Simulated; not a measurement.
The relaxed structure here is a generated cell of CrAs: the first start was made by placing the elements on the sites of a structure type, and the end was not matched to a known phase here, so it may be hypothetical.

The end point of a relaxation of CrAs. These are PBEsol (plane waves to 420 eV, PAW, scalar-relativistic) values and carry that method's errors.

```
CELL_PARAMETERS angstrom
      3.38550     0.00000     0.00000
      0.00000     3.38550     0.00000
      0.00000     0.00000     5.63743
ATOMIC_POSITIONS crystal
  Cr 0.00000 0.00000 0.08867
  Cr 0.00000 0.00000 0.41143
  As 0.50000 0.50000 0.96569
  As 0.50000 0.50000 0.53441
```

**Question.** Find the space group and the Wyckoff positions (tolerance 0.01 Å).

**Answer.** Space group P4/mmm (No. 123); a = 3.3855 Å, b = 3.3855 Å, c = 5.6374 Å, α = 90.00°, β = 90.00°, γ = 90.00°

```csv
atom,site,symmetry,x,y,z
Cr,2g,4mm,0.0000,0.0000,0.1614
As,2h,4mm,0.5000,0.5000,0.2844
```

**Question.** Give the shortest distances between elements (the closest pairs, up to four, under 3.6 Å).

**Answer.** Cr–Cr 1.82 Å; As–As 2.43 Å; As–Cr 2.49 Å.

```json
{
  "volume_per_atom": "16.15 Å³",
  "density": "6.52 g/cm³",
  "band_gap": "no gap (metallic)",
  "Density of states at the Fermi level": "about 0.33 states/eV/atom (0.05 eV Fermi–Dirac broadening, 14×14×8 k-mesh)",
  "magnetic_moment": "net 0.00 μB/atom, antiferromagnetic"
}
```

Spin state reached: antiferromagnetic (net 0.00 μB/atom), from parallel starting moments; other spin orders were not run from this start.

It was reached from a disturbed copy of a P4/mmm (No. 123) cell, against which it lies -0.35 eV/atom.
